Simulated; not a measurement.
An input:

Input:
```yaml
crystal:
  lattice:
    - [11.33232826, 0.0, 0.0]
    - [0.0, 13.985249719, 0.0]
    - [0.0, 0.0, 3.3170035523]
  atoms:
    - { symbol: Ti, position: [0.4109935737, 0.7565911503, 0.5] }
    - { symbol: Ti, position: [0.5890064263, 0.2434088497, 0.5] }
    - { symbol: Ti, position: [0.9109935737, 0.7434088497, 0.0] }
    - { symbol: Ti, position: [0.0890064263, 0.2565911503, 0.0] }
    - { symbol: Ti, position: [0.3814832794, 0.0776880147, 0.5] }
    - { symbol: Ti, position: [0.6185167206, 0.9223119853, 0.5] }
    - { symbol: Ti, position: [0.8814832794, 0.4223119853, 0.0] }
    - { symbol: Ti, position: [0.1185167206, 0.5776880147, 0.0] }
    - { symbol: Ti, position: [0.8104846441, 0.2085311267, 0.0] }
    - { symbol: Ti, position: [0.1895153559, 0.7914688733, 0.0] }
    - { symbol: Ti, position: [0.3104846441, 0.2914688733, 0.5] }
    - { symbol: Ti, position: [0.6895153559, 0.7085311267, 0.5] }
    - { symbol: Ti, position: [0.4698852752, 0.3895139264, 0.0] }
    - { symbol: Ti, position: [0.5301147248, 0.6104860736, 0.0] }
    - { symbol: Ti, position: [0.9698852752, 0.1104860736, 0.5] }
    - { symbol: Ti, position: [0.0301147248, 0.8895139264, 0.5] }
    - { symbol: Ti, position: [0.58935857, 0.0792328688, 0.0] }
    - { symbol: Ti, position: [0.41064143, 0.9207671312, 0.0] }
    - { symbol: Ti, position: [0.08935857, 0.4207671312, 0.5] }
    - { symbol: Ti, position: [0.91064143, 0.5792328688, 0.5] }
    - { symbol: Ti, position: [0.8469689268, 0.9801568086, 0.0] }
    - { symbol: Ti, position: [0.1530310732, 0.0198431914, 0.0] }
    - { symbol: Ti, position: [0.3469689268, 0.5198431914, 0.5] }
    - { symbol: Ti, position: [0.6530310732, 0.4801568086, 0.5] }
    - { symbol: S, position: [0.5660500529, 0.7938302803, 0.0] }
    - { symbol: S, position: [0.4339499471, 0.2061697197, 0.0] }
    - { symbol: S, position: [0.0660500529, 0.7061697197, 0.5] }
    - { symbol: S, position: [0.9339499471, 0.2938302803, 0.5] }
    - { symbol: S, position: [0.7541821689, 0.5889954499, 0.0] }
    - { symbol: S, position: [0.2458178311, 0.4110045501, 0.0] }
    - { symbol: S, position: [0.2541821689, 0.9110045501, 0.5] }
    - { symbol: S, position: [0.7458178311, 0.0889954499, 0.5] }
    - { symbol: S, position: [0.814196997, 0.8509030304, 0.5] }
    - { symbol: S, position: [0.185803003, 0.1490969696, 0.5] }
    - { symbol: S, position: [0.314196997, 0.6490969696, 0.0] }
    - { symbol: S, position: [0.685803003, 0.3509030304, 0.0] }
kpoints:
  mp_grid: { grid: [4, 3, 12] }
hamiltonian:
  xc: r2scan
  pseudopotentials: { kind: paw }
scf:
  occupations: { method: gaussian, width: 0.05 }
relax:
  f_tol: 0.01
  max_steps: 60
  cell: { stress_tol: 0.015 }
output: { eigenvalues: true }
```

Problem. How many symmetry operations and irreducible k-points will the run report?

Solution. 8 operations, 42 of 144 k-points.

Problem. With a cutoff of 500 eV, how many plane waves at Γ?

Solution. 13311.

It took around 50 core-minutes (rough) on shared server cores.

Space group Pnnm. The workflow started from a Materials Project entry (that database holds measured and hypothetical structures alike); the Crystallography Open Database files this formula in space group No. 58, but the cells were not matched. Whether it is the stable phase at ambient conditions was not checked. Symmetry was held in the r²SCAN relaxation; its stability against distortions is not shown here. The run is not spin-polarised.

Potentials: the later of the program's two PAW sets.

The program is a plane-wave DFT code.
